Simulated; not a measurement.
hypothetical Sc (diamond)

```
Sc
1.0
    0.00000     6.25779     6.25779
    3.12890     3.12890     6.25779
    3.12890     3.12890     0.00000
Sc
4
Direct
  0.00000   0.25000   0.25000
  0.50000   0.25000   0.25000
  0.00000   0.00000   0.00000
  0.50000   0.00000   0.00000
```

The atoms are displaced by Q × the pattern below (from a DFPT mode at X = (0.5, 0.5, 0.0), largest move 1; Q in Å), at fixed cell. It is one choice among 2 degenerate patterns. (q is in reciprocal vectors of the primitive cell; the cell shown is doubled to hold the pattern.)

```csv
atom,x,y,z
Sc1,0.993,0.122,0.000
Sc2,-0.993,-0.122,0.000
Sc3,0.122,0.993,0.000
Sc4,-0.122,-0.993,0.000
```

Method: PBEsol (plane waves to 420 eV, PAW, scalar-relativistic). k mesh 13×13×13 (Γ-centred), Fermi-Dirac smearing 0.05 eV. Energies are smeared free energies. With partly filled bands, energies and forces of such displacements shift with the k mesh and the smearing. Sc is run without spin polarisation. Sc was placed on the diamond prototype; in this space group it isn't among the measured cells at hand, so it is a hypothetical phase, unless it forms under other conditions; the measured ambient cells at hand have space group No. 194. Sc was relaxed with its symmetry unable to fall. The zero of ΔE is the undisplaced structure.

| Q (Å) | ΔE (meV/cell) | −dE/dQ from forces (eV/Å) |
|---|---|---|
| -0.660 | -3174 | -7.093 |
| -0.550 | -2383 | [?] |
| -0.440 | -1617 | [?] |
| -0.330 | -942 | -5.517 |
| -0.220 | -423 | -3.836 |
| -0.110 | -106 | -1.927 |
| 0.000 | 0 | 0.000 |
| 0.110 | -106 | 1.927 |
| 0.220 | -423 | 3.836 |
| 0.330 | -942 | 5.517 |
| 0.440 | -1617 | [?] |
| 0.550 | -2383 | [?] |
| 0.660 | -3174 | 7.093 |

What belongs in the gaps?


- -0.550, −dE/dQ from forces (eV/Å): -7.177
- -0.440, −dE/dQ from forces (eV/Å): -6.656
- 0.440, −dE/dQ from forces (eV/Å): 6.656
- 0.550, −dE/dQ from forces (eV/Å): 7.177

(A displaced cell: forces are minus the slopes of the energy, force constants its curvatures, and phonons follow from these.)
